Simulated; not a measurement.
A run. Input:

Input:
```yaml
crystal:
  lattice:
    - [-1.8995584275, 1.8995584275, 4.8493281486]
    - [1.8995584275, -1.8995584275, 4.8493281486]
    - [1.8995584275, 1.8995584275, -4.8493281486]
  atoms:
    - { symbol: Ti, position: [0.0, 0.0, 0.0] }
    - { symbol: Ti, position: [0.75, 0.25, 0.5] }
    - { symbol: O, position: [0.9564730493, 0.4564730493, 0.5] }
    - { symbol: O, position: [0.2064730493, 0.2064730493, 0.0] }
    - { symbol: O, position: [0.7935269507, 0.7935269507, 0.0] }
    - { symbol: O, position: [0.5435269507, 0.0435269507, 0.5] }
kpoints:
  mp_grid: { grid: [10, 10, 10] }
  band_path:
    path:
      - [[0.0, 0.0, 0.0], [0.0, 0.0, 0.5], [0.25, 0.25, 0.25], [0.0, 0.5, 0.0], [0.0, 0.0, 0.0], [0.5, 0.5, -0.5], [0.2883603159, 0.7116396841, -0.2883603159]]  # Γ-X-P-N-Γ-M-S
      - [[-0.2883603159, 0.2883603159, 0.2883603159], [0.0, 0.0, 0.0]]  # S_0-Γ
      - [[0.0, 0.0, 0.5], [-0.0767206317, 0.0767206317, 0.5]]  # X-R
      - [[0.5, 0.5, -0.0767206317], [0.5, 0.5, -0.5]]  # G-M
      - [VBM, CBM]
    npoints: 12
basis: { xc_grid: 2 }
hamiltonian:
  xc: pbe
  pseudopotentials: { kind: paw }
scf:
  n_extra_bands: 12
  convergence: { dr2_threshold: 0.0000000001 }
  occupations: { method: fixed }
checkpoint: { write: static.run }
output:
  forces: true
  stress: true
  eigenvalues: true
  cutoff_correction: 700 eV
  dos:
    e_range: [-15.0, 12.0]
    de: 0.05
    nscf_kmesh: { grid: [15, 15, 15] }
    projected: { site_lists: { cell: [O, Ti] } }
```

Output (shortened):

```
basis.fft_grid_basis auto: the FFT boxes are laid along the combinations [[1, 0, 1], [0, 1, 1], [0, 0, 1]] of the cell's own vectors, 3.799, 3.799 and 5.544 Å …
Pseudopotential: Ti, paw, valence charge 12
Pseudopotential: O, paw, valence charge 6
Functional definition: PBE
Crystal: 6 atoms, lattice volume = 69.992 Å³
Basis set: ecut = 420 eV, 1365 PW (Γ), FFT grids on a1+a3, a2+a3, a3, exchange–correlation on 54×54×80 points (8 copies of the dense FFT grid, shifted against one another)
Bands: 36, of which v1, the nominal top of the filled ones, is band 24 counted from 1 (23 counted from 0)
Symmetry: 16 space group operations
Space group: I41/amd (ITA 141), of the structure as read, at distance tolerance 4.1e-5 Å
k-points: 102 of 1000
SCF iter   1: F=—  HF=-7277.497984 eV  |F-HF|=—  |Δ(HF+E_count)|=         —  Δρ=3.23e-3  dr2=2.14e-3  ethr=1.77e-3  ⟨swp⟩=4.0  Hψ=12915  notcnv=0  defer=824
preconditioner: auto → Resta (q_TF=auto, 2.562 Å⁻¹)
SCF iter   2: F=—  HF=-7277.499348 eV  |F-HF|=—  |Δ(HF+E_count)|=   1.36e-3  Δρ=1.73e-3  dr2=6.52e-4  ethr=4.46e-6  ⟨swp⟩=3.0  Hψ=6016  notcnv=0  defer=1020
SCF iter   3: F=—  HF=-7277.499983 eV  |F-HF|=—  |Δ(HF+E_count)|=   6.35e-4  Δρ=8.72e-4  dr2=3.62e-4  ethr=1.36e-6  ⟨swp⟩=2.0  Hψ=4918  notcnv=0  defer=1020
SCF iter   4: F=—  HF=-7277.500070 eV  |F-HF|=—  |Δ(HF+E_count)|=   8.66e-5  Δρ=1.40e-4  dr2=1.00e-5  ethr=7.55e-7  ⟨swp⟩=2.0  Hψ=4513  notcnv=0  defer=1020
SCF iter   5: F=—  HF=-7277.499899 eV  |F-HF|=—  |Δ(HF+E_count)|=   1.70e-4  Δρ=4.44e-5  dr2=1.03e-6  ethr=2.09e-8  ⟨swp⟩=2.0  Hψ=4983  notcnv=0  defer=561
SCF iter   6: F=—  HF=-7277.499900 eV  |F-HF|=—  |Δ(HF+E_count)|=   1.60e-7  Δρ=9.48e-6  dr2=4.21e-8  ethr=2.15e-9  ⟨swp⟩=2.0  Hψ=4677  notcnv=0  defer=559
SCF iter   7: F=—  HF=-7277.499900 eV  |F-HF|=—  |Δ(HF+E_count)|=   1.02e-7  Δρ=2.87e-6  dr2=4.26e-9  ethr=8.77e-11  ⟨swp⟩=2.0  Hψ=4620  notcnv=0  defer=559
SCF iter   8: F=—  HF=-7277.499900 eV  |F-HF|=—  |Δ(HF+E_count)|=   4.96e-9  Δρ=4.59e-7  dr2=1.26e-10  ethr=8.88e-12  ⟨swp⟩=2.2  Hψ=4795  notcnv=0  defer=559
SCF iter   9: F=-7277.499900 eV  HF=-7277.499900 eV  |F-HF|=6.37e-12  |Δ(HF+E_count)|=  1.82e-10  Δρ=5.91e-8  dr2=1.45e-12  ethr=1.00e-12  ⟨swp⟩=10.1  Hψ=16002  notcnv=0
SCF 1 converged in 9 iterations: F = -7277.499900 eV  dr2 = 1.45e-12
NSCF: frozen V_eff on 30 k-points
NSCF: frozen V_eff on 30 k-points
NSCF: frozen V_eff on 30 k-points
NSCF: frozen V_eff on 25 k-points
NSCF: frozen V_eff on 10 k-points
NSCF: frozen V_eff on 9 k-points
NSCF: frozen V_eff on 9 k-points
NSCF: frozen V_eff on 6 k-points
NSCF: frozen V_eff on 9 k-points
NSCF: frozen V_eff on 3 k-points
NSCF: frozen V_eff on 6 k-points
NSCF: frozen V_eff on 3 k-points
NSCF: frozen V_eff on 125 k-points
NSCF: frozen V_eff on 288 k-points
SCF converged after 9 iterations
Free energy (F): -7277.499900 eV
Harris-Foulkes:  -7277.499900 eV  (|F-HF|=6.37e-12)
Internal energy: -7277.499900 eV  (E = F + TS)
E sigma→0 (E₀):  -7277.499900 eV
Estimated correction to a cutoff of 700 eV: -0.027843 eV
Fermi energy:    6.963360 eV
--- Per-component energies (eV) ---
  E_band       = -471.304230
  E_kinetic    = 1244.860816
  E_local      = -3616.164725  (includes V_loc(G=0)·N_el)
  E_nonlocal   = 196.372649
  E_hartree    = 1401.085228
  E_xc         = -492.100181
  E_vxc        = -623.121067  (∫ρ·V_xc dr)
  E_paw        = -2721.733238  (= ΣΔE_a)
  E_vpaw       = -475.432515  (= ΣTr[D̂ρ^β])
  E_aug_tail   = 0.010155  (compensation charges beyond the density's cutoff)
  E_ewald      = -3289.830603
  E_smearing   =  0.000000  (= −TS)
  E_closure    =  0.000000  (closes the sum)
  Σ components = -7277.499900   (vs F -7277.499900, Δ=0.00e0)
  [band-id]    e_kinetic+e_local+e_nonlocal+2·e_hartree+e_vxc+e_vpaw+e_augmentation_tail = -471.304232   (vs E_band -471.304230, Δ=-1.76e-6)
--- Forces (eV/Å), atoms counted from 1 ---
  atom   1  Ti     0.00000000     0.00000000     0.00000000
  atom   2  Ti     0.00000000     0.00000000     0.00000000
  atom   3  O      0.00000000     0.00000000     0.00083731
  atom   4  O      0.00000000     0.00000000     0.00083731
  atom   5  O      0.00000000     0.00000000    -0.00083731
  atom   6  O      0.00000000     0.00000000    -0.00083731
  max |Σ_I F_I| component: 1.08e-17 eV/Å
--- Stress (GPa, compression-positive) ---
       -0.009436       0.000000       0.000000
        0.000000      -0.009436       0.000000
        0.000000       0.000000       0.027202
  P = ⅓ Tr σ = 0.0028 GPa (0.028 kbar)
--- Band table (eV; the first three rows and the last of 102) ---
  k-point 0: bands = ["-49.4295", "-49.3777", "-25.8698", "-25.6534", "-25.6534", "-25.5914", "-25.5914", "-25.5147", "-10.5822", "-9.5624", "-9.4892", "-9.1083", "3.0914", "3.1954", "3.1954", "3.5984", "4.9835", "4.9835", "5.0107", "6.1811", "6.1811", …
  k-point 1: bands = ["-49.4278", "-49.3786", "-25.8686", "-25.6698", "-25.6591", "-25.6007", "-25.5917", "-25.5119", "-10.4900", "-9.5077", "-9.4505", "-9.0844", "2.9963", "3.0796", "3.0857", "3.6128", "4.7905", "5.0725", "5.1205", "5.9622", "5.9812", …
  k-point 2: bands = ["-49.4232", "-49.3813", "-25.8654", "-25.7095", "-25.6736", "-25.6251", "-25.5906", "-25.5098", "-10.2356", "-9.3702", "-9.3443", "-9.0239", "2.6284", "2.8472", "3.0390", "3.7089", "4.3875", "4.8719", "5.0802", "5.3416", "5.4052", …
  k-point 101: bands = ["-49.4036", "-49.4036", "-25.6951", "-25.6951", "-25.6738", "-25.6738", "-25.5707", "-25.5707", "-10.0374", "-10.0374", "-9.3559", "-9.3559", "3.2729", "3.2729", "3.3439", "3.3439", "5.0049", "5.0049", "5.6439", "5.6439", "5.7402", …
```

Cost: very roughly 50 core-seconds on shared cores.

Space group I4_1/amd (anatase). The PBE relaxation kept the symmetry of its start. No spin polarisation was allowed.

Potentials: the later of the program's two PAW sets.

The program is a plane-wave DFT code.
